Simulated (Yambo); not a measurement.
```
WS2
1.0
    3.15916     0.00000     0.00000
   -1.57958     2.73591     0.00000
    0.00000     0.00000    16.10000
S W
2 1
Direct
  0.33333   0.66667   0.90207
  0.33333   0.66667   0.09793
  0.66667   0.33333   0.00000
```

Response from Yambo on PBE (Quantum ESPRESSO, PseudoDojo norm-conserving, 74 Ry, no spin-orbit coupling) bands: 24×24×1 mesh, 38 bands, 2 Ry local-field block, 0.2 eV broadening.

Problem. Give the static in-plane polarisability without and with local fields.

Solution. 
| field along | α(0), independent particles (Å) | α(0), RPA with local fields (Å) | screening length 2πα (Å) |
|---|---|---|---|
| x | 6.46 | 6.20 | 38.9 |
Electronic (clamped-ion) response only. Spin-orbit coupling, left out here, changes gap and response of such heavy elements. Convergence of the RPA response with its 24×24×1 mesh was not tested.

Geometry relaxed with PBE+D3(BJ).
